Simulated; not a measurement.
**How the vibrations of Al change with volume**

Level of theory: DFT LDA, scalar-relativistic, plane waves, PAW. Plane waves to 420 eV; Γ-centred k mesh 18×18×10; Fermi-Dirac smearing of 0.15 eV. No spin polarisation. Phonons by linear response, acoustic sum rule imposed.

The cell, relaxed at this level:
```
Al
1.0
     2.81666    0.00000    0.00000
    -1.40833    2.43930    0.00000
     0.00000    0.00000    4.64448
Al
2
Direct
  0.66667 0.33333 0.75000
  0.33333 0.66667 0.25000
```

In a metal, frequencies depend on the k mesh and the smearing, soft modes most.

Cells at 0.98 and 1.02 times the equilibrium volume were relaxed in shape and atoms as far as symmetry leaves them free; γ = −d ln ν / d ln V, modes matched by rank.

Problem. Give the optical frequencies at Γ (cm⁻¹) at the three volumes and the mode Grüneisen parameters.

Solution.
```json
{"0.98 V": "151", "V": "144", "1.02 V": "139", "γ": "2.13", "degeneracy": "2"}
{"0.98 V": "325", "V": "312", "1.02 V": "299", "γ": "2.06", "degeneracy": "1"}
```

Problem. What pressures hold the two strained cells, and what bulk modulus follows?

Solution. 1.69 GPa at 0.98 V and -1.51 GPa at 1.02 V, so B = −dP/d ln V ≈ 80 GPa.

This form isn't the element's structure at ambient conditions.

Cost: 6 runs of about 0.92 core-minutes in all, on Intel Xeon 6975P-C (Granite Rapids) (shared hosts).